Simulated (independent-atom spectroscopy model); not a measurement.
# X-ray reflectivity of Be / Bi₂Se₃ / GaAs

Calculated: specular X-ray reflectivity by Parratt recursion with Névot-Croce roughness and Henke factors; no beam divergence or background; θ is the grazing angle of incidence, not 2θ. Photon energy 17479.3 eV; layers from the top.

```
 layer  density (g/cm³)  thickness (nm)  roughness of its top (nm)
    Be             1.72             5.8                       0.72
Bi₂Se₃             6.46            8.96                       0.55
  GaAs             5.32       substrate                        0.7
```

(θ (°), log₁₀ R): (0.080, -0.03), (0.110, -0.07), (0.140, -0.24), (0.170, -1.10), (0.200, -1.71), (0.230, -2.14), (0.260, -2.41), (0.290, -2.58), (0.320, -2.65), (0.350, -2.72), (0.380, -2.86), (0.410, -3.10), (0.440, -3.43), (0.470, -3.80), (0.500, -4.12), (0.530, -4.31), (0.560, -4.34), (0.590, -4.31), (0.620, -4.31), (0.650, -4.38), (0.680, -4.51), (0.710, -4.65), (0.740, -4.78), (0.770, -4.91), (0.800, -5.08), (0.830, -5.30), (0.860, -5.53), (0.890, -5.73), (0.920, -5.85), (0.950, -5.90), (0.980, -5.92), (1.010, -5.96), (1.040, -6.04), (1.070, -6.18), (1.100, -6.36), (1.130, -6.56), (1.160, -6.75), (1.190, -6.91), (1.220, -7.04), (1.250, -7.15), (1.280, -7.26), (1.310, -7.38), (1.340, -7.51), (1.370, -7.64), (1.400, -7.78), (1.430, -7.91), (1.460, -8.06), (1.490, -8.22), (1.520, -8.39), (1.550, -8.56)

The reflectivity stays below one half from 0.17° on. Away from its ends the grid shows 1 minimum deeper than 0.02 in log₁₀ R, and log₁₀ R is -8.6 at 1.55°.
